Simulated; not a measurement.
# Notes on Ag2GeCSe4

```yaml
crystal:
  lattice:
    - [-3.37362, 3.47161, 3.94481]
    - [3.37362, -3.47161, 3.94481]
    - [3.37362, 3.47161, -3.94481]
  atoms:
    - { symbol: Ge, position: [0.50000, 0.50000, 0.00000] }
    - { symbol: C, position: [0.00000, 0.00000, 0.00000] }
    - { symbol: Ag, position: [0.70920, 0.20920, 0.50000] }
    - { symbol: Ag, position: [0.29080, 0.79080, 0.50000] }
    - { symbol: Se, position: [0.85125, 0.85325, 0.38400] }
    - { symbol: Se, position: [0.46925, 0.46725, 0.61600] }
    - { symbol: Se, position: [0.14875, 0.53275, 0.00200] }
    - { symbol: Se, position: [0.53075, 0.14675, 0.99800] }
```

The numbers come from plane-wave PAW DFT: PBE, no spin polarisation, 420 eV, 7×7×7 Γ-centred k points, fermi-dirac occupations (width 0.1 eV). Nothing was relaxed.

Question: What happens at the Fermi level?

Answer: It is a metal, with about 5.1 states/eV a cell as the mean within 0.25 eV of the Fermi level, mostly C p (50 %) and Se p (35 %).

Question: Is it stable against the elements?

Answer: 0.88 eV an atom against the elements' usual phases (free molecules for gases, crystals otherwise, with no correction for O₂ or N₂), so at this geometry it isn't bound against them. Relaxing would lower it.

Question: What does the stress say?

Answer: The pressure is 5.6 GPa (compression positive), so with the atoms held at these fractions the cell would first expand; the forces are large, so a full relaxation may end otherwise. The principal stresses 2.8, 6.0, 8.1 GPa differ, so its shape would change too.

Question: Describe some of the short contacts.

Answer: Ge–Se at 2.25 Å: least valence density 0.72 e/Å³ and ELF 0.65 there. Ag–Se at 2.49 Å: least valence density 0.49 e/Å³ and ELF 0.34 there. C–Se at 3.24 Å: least valence density 0.09 e/Å³ and ELF 0.15 there. Both are smooth PAW fields, read partly inside the augmentation spheres.

Origin: a known structure type with other elements, at an estimated volume, so it need not be a known compound. Caveats: many states at the Fermi level without spin polarisation, so a magnetic state may lie lower; atoms or cell far from equilibrium.

Timing: the run behind this (8 atoms in its input) took 2.9 min (wall time) on one thread (processor not recorded). The program was a development build.
